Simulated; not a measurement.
An input for a plane-wave PAW code:

```yaml
crystal:
  lattice:
    - [3.9717520925, 0.0, 0.0]
    - [-1.9858760462, 3.4396382097, 0.0]
    - [0.0, 0.0, 5.2200448953]
  atoms:
    - { symbol: Ra, position: [0.0, 0.0, 0.0] }
    - { symbol: Co, position: [0.3333333333, 0.6666666667, 0.5], spin: 1.42 }
    - { symbol: Co, position: [0.6666666667, 0.3333333333, 0.5], spin: 1.42 }
basis:
  ecutwfc: 600
  ecutrho_ratio: 5
kpoints:
  mp_grid: { grid: [10, 10, 6] }
  band_path:
    path:
      - [[0.0, 0.0, 0.0], [0.5, 0.0, 0.0], [0.33333333, 0.33333333, 0.0], [0.0, 0.0, 0.0], [0.0, 0.0, 0.5], [0.5, 0.0, 0.5], [0.33333333, 0.33333333, 0.5], [0.0, 0.0, 0.5]]
      - [[0.5, 0.0, 0.5], [0.5, 0.0, 0.0]]
      - [[0.33333333, 0.33333333, 0.5], [0.33333333, 0.33333333, 0.0]]
    npoints: 14
hamiltonian:
  xc: pbesol
scf:
  occupations: { method: gaussian, width: 0.05 }
  lower_state_search: "off"
  n_extra_bands: 20
output:
  forces: true
  stress: true
  eigenvalues: true
  populations: true
  dos: { projected: true, de: 0.02, nscf_kmesh: { grid: [15, 15, 9] } }
  bader: false
magnetization:
  spin_polarized: true
checkpoint:
  read: start.run
```

The folder start.run holds the converged state of an earlier run on the same cell; the run starts from that state's density and uses only the symmetry operations that the state has.

The cell came from substitution into a structure type; no database entry of this phase was matched, which doesn't show that none exists.

Question: Before reading the output: what should come out?

Answer: Pressure -4.5 GPa, gap on the mesh zero (metallic), site spin moments Ra -0.10; Co 1.29 μB (PBEsol, scalar-relativistic).

What the program printed, in part:

```
scf.n_extra_bands = 20 over 27 filled bands (N_el = 54.0): the run solves 47 bands
Pseudopotentials: kind: paw
Pseudopotential: Ra, paw, valence charge 20, recommended cutoff 540 eV (normal), Ra.paw
Pseudopotential: Co, paw, valence charge 17, recommended cutoff 420 eV (normal), Co.paw
Crystal: 3 atoms, lattice volume = 71.313 Å³
Basis set: ecut = 600 eV, 2379 PW (Γ), exchange–correlation on 72×72×96 points (8 copies of the dense FFT grid, shifted against one another)
Bands: 47, of which v1, the nominal top of the filled ones, is band 27 counted from 1 (26 counted from 0)
Symmetry: 24 space group operations
Space group: P6/mmm (ITA 191), of the structure as read, at distance tolerance 4.1e-5 Å
Magnetic group: BNS 191.233 (UNI 1463), of the structure as read, at distance tolerance 4.1e-5 Å
k-points: 56 of 600
Initial density: read from a saved state, or passed on in memory by an earlier SCF of this step, an earlier step, the calling program or the single point that the run made first
Starting moments: Σ|m| = 2.84 μB on 2 of 3 sites; this step starts from the density that it was given
Initial wavefunctions: pseudopotential atomic-orbital guess
Functional: x = pbesol(κ = 0.804, μ = 0.12346), c = pbesol(β = 0.046)
iter 1 solved again at ethr=4.69e-6 eV; its pass at ethr=3.10e-3 eV (dr2=2.53e-3 eV) is discarded
```

```
SCF iter   1: F=—  HF=-25369.687096 eV  |F-HF|=—  |Δ(HF+E_count)|=         —  Δρ=9.66e-7 (↑7.67e-7 ↓9.66e-7)  dr2=5.84e-10  dr2_m=8.97e-11  M=2.179 μB ∫|m|=3.062 μB
SCF iter   2: F=—  HF=-25369.687097 eV  |F-HF|=—  |Δ(HF+E_count)|=   9.14e-7  Δρ=2.79e-7 (↑2.28e-7 ↓2.79e-7)  dr2=3.93e-11  dr2_m=7.30e-12  M=2.179 μB ∫|m|=3.063 μB
SCF iter   3: F=-25369.687097 eV  HF=-25369.687097 eV  |F-HF|=0.00e0  |Δ(HF+E_count)|=  7.28e-12  Δρ=2.22e-7 (↑1.71e-7 ↓2.22e-7)  dr2=2.59e-11  dr2_m=4.72e-12  M=2.179 μB ∫|m|=3.063 μB
```

```
SCF 1 converged in 3 iterations: F = -25369.687097 eV  dr2 = 2.59e-11
NSCF: frozen V_eff on 129 k-points
NSCF: frozen V_eff on 135 k-points
SCF converged after 3 iterations
Magnetization: 2.1793 μB (28.0897 up, 25.9103 down)
Absolute magnetization: 3.0630 μB (∫|ρ↑−ρ↓|, with the PAW one-centre terms)
Per-site moments (μB) at R_I (Å): [(-0.10408, 1.43313), (1.29115, 0.94590), (1.29115, 0.94590)]
Free energy (F): -25369.687097 eV
E sigma→0 (E₀):  -25369.685363 eV
Entropy (-TS):   -0.003469 eV (-1.156 meV/atom)
Fermi energy:    12.498248 eV
--- Forces (eV/Å), atoms counted from 1 ---
  atom   1  Ra     0.00000000     0.00000000     0.00000000
  atom   2  Co     0.00000000     0.00000000     0.00000000
  atom   3  Co     0.00000000     0.00000000     0.00000000
--- Stress (GPa, compression-positive) ---
       -4.298655       0.000000       0.000000
        0.000000      -4.298655       0.000000
        0.000000       0.000000      -4.827683
  P = ⅓ Tr σ = -4.4750 GPa (-44.750 kbar)
--- Löwdin populations: 3 sites ---
  site symbol       q [e]    m [muB]
     0     Ra     18.7744    -0.1018
     1     Co     17.1565     1.2867
     2     Co     17.1565     1.2867
```

It took about 110 core-seconds on a shared host.

Spin–orbit coupling, which matters for such heavy elements, is left out. The run wasn't fully tested for a lower electronic state. Site moments are of spin, integrated over atomic spheres. No antiparallel order was tried.
